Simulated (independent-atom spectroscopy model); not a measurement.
# Microprobe k-ratios of ThAs

Material: ThAs, density 9.571 g/cm³ (from a cell in the Crystallography Open Database). k-ratios are calculated against notional pure-element standards by Monte Carlo with 8000 tracks; absorption is included, secondary fluorescence is not, and H to Be give no line.

Beam 5 keV at normal incidence, take-off angle 52.5°.

| line | mass share (%) | k-ratio | k / mass fraction | escaping fraction | mean depth (nm) |
| --- | --- | --- | --- | --- | --- |
| Th Mα | 75.6 | 0.675 | 0.89 | 0.98 | 22 |
| As Lα | 24.4 | 0.285 | 1.17 | 0.87 | 35 |

Run: 0.58 s of CPU time on 1 thread of Intel(R) Xeon(R) Processor @ 2.60GHz (shared host), peak memory 0.87 GiB. The time includes the standards where they had not yet been cached.
